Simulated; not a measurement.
A starting guess for Bi2Te3:

```xyz
5
Lattice="5.0671 0.0000 0.0000 -2.5335 4.3882 0.0000 0.0000 0.0000 7.8953" Properties=species:S:1:pos:R:3 pbc="T T T"
Bi     0.0000     2.9255     1.9478
Bi     2.5335     1.4627     5.9475
Te     0.0000     0.0000     0.0000
Te     0.0000     2.9255     5.1082
Te     2.5335     1.4627     2.7870
```

Task: What pressure and largest force component does PBE in a plane-wave PAW code find here?

Result: 2.3 GPa and 0.68 eV/Å.

Task: Cell and atoms are relaxed under the start's symmetry. What changes?

Result: The volume grows by 8.0 % and the energy changes by -241 meV/atom; space group P-3m1. Structure at the end of this first relaxation, on a coarse k-mesh:
```xyz
5
Lattice="4.4308 0.0000 0.0000 -2.2154 3.8372 0.0000 0.0000 0.0000 11.1487" Properties=species:S:1:pos:R:3 pbc="T T T"
Bi     0.0000     2.5581     2.0588
Bi     2.2154     1.2791     9.0898
Te     0.0000     0.0000     0.0000
Te     0.0000     2.5581     7.3635
Te     2.2154     1.2791     3.7852
```

The cell is a constructed one: a structure type filled with these elements; neither database checked (COD, Materials Project) lists it. It is not the phase usual at ambient conditions (space group No. 166). The cell was relaxed with PBE under the symmetry of its start; whether a distortion lowers the energy is not shown. Spin–orbit coupling is left out wherever it is not named.

Potentials: the later of the program's two PAW sets.
